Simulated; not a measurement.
Here is the system:

AgI (zinc blende, F-43m), a = 6.6183 Å, b = 6.6183 Å, c = 6.6183 Å, α = 90.00°, β = 90.00°, γ = 90.00°; the cell used has 2 atoms.

This is the HSE06-relaxed structure.

**Question.** All from HSE06 (plane waves, PAW), unless another level is named. Predict the band gap.

**Answer.** 2.51 eV (direct).

**Question.** And the gap with spin–orbit coupling?

**Answer.** 2.23 eV (at the special points and the edges found without it).

**Question.** Predict the valence-band maximum.

**Answer.** at Γ.

The HSE06 relaxation kept the symmetry of its start. No spin polarisation was allowed. The hybrid was solved on a coarse mesh, the path and, where they were found, the r²SCAN edge points; its band edges are the extreme levels among these. Spin–orbit coupling is left out wherever it is not named.

Potentials: the later of the program's two PAW sets.
